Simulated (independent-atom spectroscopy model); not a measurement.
# X-ray reflectivity of SiC / C / Pd / InP

Simulated: specular X-ray reflectivity by Parratt recursion with Névot-Croce roughness and Henke factors; no beam divergence or background; θ is the grazing angle of incidence, not 2θ. Photon energy 8047.8 eV; layers from the top.

```
layer  density (g/cm³)  thickness (nm)  roughness of its top (nm)
  SiC             3.17            9.93                       0.41
    C             2.18            9.22                       0.54
   Pd            10.63            28.4                       0.42
  InP             4.81       substrate                        0.8
```

| θ (°) | log₁₀ R |
| --- | --- |
| 0.07 | 0.00 |
| 0.09 | -0.01 |
| 0.11 | -0.01 |
| 0.13 | -0.01 |
| 0.15 | -0.01 |
| 0.17 | -0.01 |
| 0.19 | -0.02 |
| 0.21 | -0.02 |
| 0.23 | -0.03 |
| 0.25 | -0.04 |
| 0.27 | -0.09 |
| 0.29 | -0.22 |
| 0.31 | -0.16 |
| 0.33 | -0.09 |
| 0.35 | -0.08 |
| 0.37 | -0.10 |
| 0.39 | -0.14 |
| 0.41 | -0.22 |
| 0.43 | -0.38 |
| 0.45 | -0.65 |
| 0.47 | -0.91 |
| 0.49 | -0.83 |
| 0.51 | -0.93 |
| 0.53 | -1.27 |
| 0.55 | -1.38 |
| 0.57 | -1.33 |
| 0.59 | -1.52 |
| 0.61 | -1.92 |
| 0.63 | -2.39 |
| 0.65 | -2.50 |
| 0.67 | -2.00 |
| 0.69 | -1.68 |
| 0.71 | -1.62 |
| 0.73 | -1.78 |
| 0.75 | -2.08 |
| 0.77 | -2.19 |
| 0.79 | -2.11 |
| 0.81 | -2.17 |
| 0.83 | -2.40 |
| 0.85 | -2.68 |
| 0.87 | -2.89 |
| 0.89 | -3.07 |
| 0.91 | -2.86 |
| 0.93 | -2.52 |
| 0.95 | -2.36 |
| 0.97 | -2.42 |
| 0.99 | -2.70 |
| 1.01 | -3.19 |
| 1.03 | -3.61 |
| 1.05 | -3.61 |

The reflectivity stays below one half from 0.43° on. Away from its ends the grid shows 6 minima deeper than 0.02 in log₁₀ R, and log₁₀ R is -3.6 at 1.05°.
